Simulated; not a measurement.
A run. Input:

Input:
```yaml
crystal:
  lattice:
    - [3.6500001196, 0.0, 0.0]
    - [-1.8250000598, 3.1609928274, 0.0]
    - [0.0, 0.0, 5.73415]
  atoms:
    - { symbol: Y, position: [0.3333333333, 0.6666666667, 0.75] }
    - { symbol: Y, position: [0.6666666667, 0.3333333333, 0.25] }
kpoints:
  mp_grid: { grid: [10, 10, 6] }
basis: { xc_grid: 2 }
hamiltonian:
  xc: pbe
  pseudopotentials: { paw: { folder: ./paw }, kind: paw }
scf:
  occupations: { method: gaussian, width: 0.1 }
relax:
  f_tol: 0.02
  max_steps: 150
  cell: {}
output: { eigenvalues: true }
```

Output (shortened):

```
Pseudopotential: Y, paw, valence charge 11
Functional definition: PBE
Crystal: 2 atoms, lattice volume = 66.158 Å³
Basis set: ecut = 420 eV, 1291 PW (Γ), exchange–correlation on 50×50×80 points (8 copies of the dense FFT grid, shifted against one another)
Bands: 15, of which v1, the nominal top of the filled ones, is band 11 counted from 1 (10 counted from 0)
Symmetry: 24 space group operations
Space group: P63/mmc (ITA 194), of the structure as read, at distance tolerance 4.0e-5 Å
k-points: 56 of 600
SCF iter   1: F=—  HF=-7697.441327 eV  |F-HF|=—  |Δ(HF+E_count)|=         —  Δρ=1.37e-2  dr2=1.91e-1  ethr=3.10e-3  ⟨swp⟩=4.4  Hψ=3656  notcnv=0
preconditioner: auto → Kerker (q_TF=auto, 2.271 Å⁻¹)
SCF iter   2: F=—  HF=-7697.411306 eV  |F-HF|=—  |Δ(HF+E_count)|=   3.00e-2  Δρ=8.80e-3  dr2=7.92e-2  ethr=8.68e-4  ⟨swp⟩=1.8  Hψ=1380  notcnv=0  defer=8
SCF iter   3: F=—  HF=-7697.392980 eV  |F-HF|=—  |Δ(HF+E_count)|=   1.83e-2  Δρ=1.42e-3  dr2=1.31e-3  ethr=3.60e-4  ⟨swp⟩=3.0  Hψ=1648  notcnv=0  defer=8
SCF iter   4: F=—  HF=-7697.393038 eV  |F-HF|=—  |Δ(HF+E_count)|=   5.76e-5  Δρ=2.10e-4  dr2=2.64e-5  ethr=5.97e-6  ⟨swp⟩=1.8  Hψ=1121  notcnv=0  defer=8
SCF iter   5: F=—  HF=-7697.393031 eV  |F-HF|=—  |Δ(HF+E_count)|=   6.70e-6  Δρ=5.03e-5  dr2=1.27e-6  ethr=1.20e-7  ⟨swp⟩=2.2  Hψ=1450  notcnv=0  defer=8
SCF iter   6: F=-7697.393032 eV  HF=-7697.393032 eV  |F-HF|=1.61e-8  |Δ(HF+E_count)|=   3.94e-7  Δρ=9.72e-6  dr2=5.05e-8  ethr=4.55e-10  ⟨swp⟩=5.4  Hψ=3791  notcnv=0
SCF 1 converged in 6 iterations: F = -7697.393032 eV  dr2 = 5.05e-8
relax step   1: F+E_penalty+E_count = -7697.39303153 eV  Δ(F+E_penalty+E_count) = +0.000e0 eV  max|allowed force component| = 2.313e-17 eV/Å  Δτ_max = 0.0000 Å  P = -0.310 GPa  Ω = 66.158 Å³  (6 SCF iters, dr2 threshold 1.00e-7 eV, accepted)
Crystal: 2 atoms, lattice volume = 65.630 Å³
Basis set: ecut = 420 eV, 1255 PW (Γ), exchange–correlation on 50×50×80 points (8 copies of the dense FFT grid, shifted against one another)
iter 1 solved again at ethr=1.72e-7 eV; its pass at ethr=3.10e-3 eV (dr2=3.79e-5 eV) is discarded
SCF iter   1: F=—  HF=-7697.395366 eV  |F-HF|=—  |Δ(HF+E_count)|=         —  Δρ=3.22e-4  dr2=4.40e-5  ethr=1.72e-7  ⟨swp⟩=2.6  Hψ=6298  notcnv=0
preconditioner: auto → Kerker (q_TF=auto, 2.274 Å⁻¹)
SCF iter   2: F=—  HF=-7697.395364 eV  |F-HF|=—  |Δ(HF+E_count)|=   1.66e-6  Δρ=1.94e-4  dr2=1.66e-5  ethr=1.72e-7  ⟨swp⟩=1.0  Hψ=840  notcnv=0
SCF iter   3: F=-7697.395366 eV  HF=-7697.395366 eV  |F-HF|=3.90e-8  |Δ(HF+E_count)|=   1.82e-6  Δρ=1.55e-5  dr2=8.67e-8  ethr=9.09e-10  ⟨swp⟩=3.2  Hψ=3523  notcnv=0
SCF 2 converged in 3 iterations: F = -7697.395366 eV  dr2 = 8.67e-8
relax step   2: F+E_penalty+E_count = -7697.39536586 eV  Δ(F+E_penalty+E_count) = -2.334e-3 eV  max|allowed force component| = 4.626e-18 eV/Å  Δτ_max = 0.0000 Å  P = +0.008 GPa  Ω = 65.630 Å³  energy of the carried Pulay correction = +1.693e-5 eV  (3 SCF …
Crystal: 2 atoms, lattice volume = 65.652 Å³
Basis set: ecut = 420 eV, 1267 PW (Γ), exchange–correlation on 50×50×80 points (8 copies of the dense FFT grid, shifted against one another)
iter 1 solved again at ethr=1.28e-7 eV; its pass at ethr=3.10e-3 eV (dr2=2.81e-5 eV) is discarded
SCF iter   1: F=—  HF=-7697.395489 eV  |F-HF|=—  |Δ(HF+E_count)|=         —  Δρ=1.02e-4  dr2=5.01e-6  ethr=1.28e-7  ⟨swp⟩=3.3  Hψ=5988  notcnv=0
preconditioner: auto → Kerker (q_TF=auto, 2.274 Å⁻¹)
SCF iter   2: F=—  HF=-7697.395487 eV  |F-HF|=—  |Δ(HF+E_count)|=   1.83e-6  Δρ=6.41e-5  dr2=2.03e-6  ethr=2.28e-8  ⟨swp⟩=1.1  Hψ=861  notcnv=0
SCF iter   3: F=-7697.395488 eV  HF=-7697.395488 eV  |F-HF|=2.58e-9  |Δ(HF+E_count)|=   3.08e-7  Δρ=5.59e-6  dr2=1.54e-8  ethr=2.53e-10  ⟨swp⟩=3.8  Hψ=3718  notcnv=0
SCF 3 converged in 3 iterations: F = -7697.395488 eV  dr2 = 1.54e-8
relax step   3: F+E_penalty+E_count = -7697.39548780 eV  Δ(F+E_penalty+E_count) = -1.219e-4 eV  max|allowed force component| = 7.170e-17 eV/Å  Δτ_max = 0.0000 Å  P = -0.010 GPa  Ω = 65.652 Å³  energy of the carried Pulay correction = +1.622e-5 eV  (3 SCF …
Crystal: 2 atoms, lattice volume = 65.652 Å³
iter 1 solved again at ethr=2.21e-7 eV; its pass at ethr=3.10e-3 eV (dr2=4.87e-5 eV) is discarded
SCF iter   1: F=—  HF=-7697.395473 eV  |F-HF|=—  |Δ(HF+E_count)|=         —  Δρ=9.96e-6  dr2=1.79e-8  ethr=2.21e-7  ⟨swp⟩=3.1  Hψ=6279  notcnv=0
preconditioner: auto → Kerker (q_TF=auto, 2.274 Å⁻¹)
SCF iter   2: F=—  HF=-7697.395471 eV  |F-HF|=—  |Δ(HF+E_count)|=   1.99e-6  Δρ=5.36e-6  dr2=7.47e-9  ethr=8.13e-11  ⟨swp⟩=2.0  Hψ=1444  notcnv=0
SCF iter   3: F=—  HF=-7697.395471 eV  |F-HF|=—  |Δ(HF+E_count)|=   3.24e-8  Δρ=8.64e-7  dr2=2.34e-10  ethr=3.40e-11  ⟨swp⟩=2.0  Hψ=1013  notcnv=0
SCF iter   4: F=-7697.395471 eV  HF=-7697.395471 eV  |F-HF|=1.46e-11  |Δ(HF+E_count)|=  6.14e-10  Δρ=1.62e-7  dr2=8.95e-12  ethr=1.00e-12  ⟨swp⟩=3.8  Hψ=3807  notcnv=0
SCF 4 converged in 4 iterations: F = -7697.395471 eV  dr2 = 8.95e-12
relax step   4: F+E_penalty+E_count = -7697.39547145 eV  Δ(F+E_penalty+E_count) = +1.635e-5 eV  max|allowed force component| = 7.633e-17 eV/Å  Δτ_max = 0.0000 Å  P = -0.010 GPa  Ω = 65.652 Å³  stress off target by 1.50e-2 GPa  SCF on the basis re-selected at …
basis re-selected at this cell: Δ(F+E_penalty+E_count) = +1.635e-5 eV, ΔP =  0.000 GPa vs the last step
the relaxation is at rest under the 24 symmetry operations that the run kept from its start: a minimum is not shown …
SCF converged after 4 iterations
Stability not checked: this state was not tested for a lower state beside it, because too few of the mixer's solves of this state at the end of the SCF gave a …
Free energy (F): -7697.395471 eV
Harris-Foulkes:  -7697.395471 eV  (|F-HF|=1.46e-11)
Internal energy: -7697.380567 eV  (E = F + TS)
E sigma→0 (E₀):  -7697.388019 eV
Entropy (-TS):   -0.014905 eV (-7.452 meV/atom)
Fermi energy:    9.375650 eV
--- Per-component energies (eV) ---
  E_band       = -242.697900
  E_kinetic    = 630.281581
  E_local      = -1204.637395  (includes V_loc(G=0)·N_el)
  E_nonlocal   = 53.855860
  E_hartree    = 382.068697
  E_xc         = -356.643630
  E_vxc        = -410.130116  (∫ρ·V_xc dr)
  E_paw        = -5631.308075  (= ΣΔE_a)
  E_vpaw       = -76.205214  (= ΣTr[D̂ρ^β])
  E_aug_tail   = 0.000046  (compensation charges beyond the density's cutoff)
  E_ewald      = -1570.997650
  E_smearing   = -0.014905  (= −TS)
  E_closure    =  0.000000  (closes the sum)
  Σ components = -7697.395471   (vs F -7697.395471, Δ=0.00e0)
  [band-id]    e_kinetic+e_local+e_nonlocal+2·e_hartree+e_vxc+e_vpaw+e_augmentation_tail = -242.697845   (vs E_band -242.697900, Δ=5.57e-5)
--- Forces (eV/Å), atoms counted from 1 ---
  atom   1  Y      0.00000000     0.00000000     0.00000000
  atom   2  Y      0.00000000     0.00000000     0.00000000
  max |Σ_I F_I| component: 1.39e-17 eV/Å
--- Stress (GPa, compression-positive) ---
       -0.014962       0.000000       0.000000
        0.000000      -0.014962       0.000000
        0.000000       0.000000       0.000339
  P = ⅓ Tr σ = -0.0099 GPa (-0.099 kbar)
--- Band table (eV; the first three rows and the last of 56) ---
  k-point 0: bands = ["-33.2722", "-33.1941", "-13.5691", "-13.0934", "-13.0934", "-12.9971", "-12.9971", "-12.9534", "4.7347", "7.5565", "10.3582", "11.1103", "11.1103", "11.5320", "11.7430"]
  k-point 1: bands = ["-33.2670", "-33.1993", "-13.5301", "-13.0870", "-13.0870", "-13.0036", "-13.0036", "-12.9971", "4.9191", "7.4283", "10.1975", "11.0049", "11.0049", "11.3505", "11.5802"]
  k-point 2: bands = ["-33.2528", "-33.2137", "-13.4220", "-13.1145", "-13.0695", "-13.0695", "-13.0213", "-13.0213", "5.4394", "6.9504", "10.1012", "10.8935", "10.9216", "10.9216", "11.2625"]
  k-point 55: bands = ["-33.1964", "-33.1964", "-13.4484", "-13.4484", "-13.2773", "-13.2773", "-13.0569", "-13.0569", "8.6625", "8.6625", "9.3275", "9.3275", "9.7955", "9.7955", "12.1021"]
--- Relaxed structure (3 steps of the walk, 3 accepted, 1 SCFs on fresh bases) ---
  F+E_penalty+E_count = -7697.39547145 eV   max|allowed force component| = 7.633e-17 eV/Å   (the final SCF, on the basis selected at the relaxed cell)
  cell:  # Å, volume = 65.6518 Å³
    - [3.659565091802584, 0.0, 0.0]
    - [-1.829782545901292, 3.169276336303769, 0.0]
    - [0.0, 0.0, 5.660525778013182]
  atoms:
    - { symbol: Y, position: [0.33333333333333326, 0.6666666666666665, 0.75] }
    - { symbol: Y, position: [0.6666666666666665, 0.33333333333333326, 0.25] }
```

Cost: about 13 core-seconds (a rough figure) on shared cores.

Space group P6_3/mmc (hcp (Mg type)). Symmetry was held in the PBE relaxation. The run is not spin-polarised. Spin–orbit coupling is left out wherever it is not named.

Potentials: the earlier of the program's two PAW sets.

The program is a plane-wave DFT code.
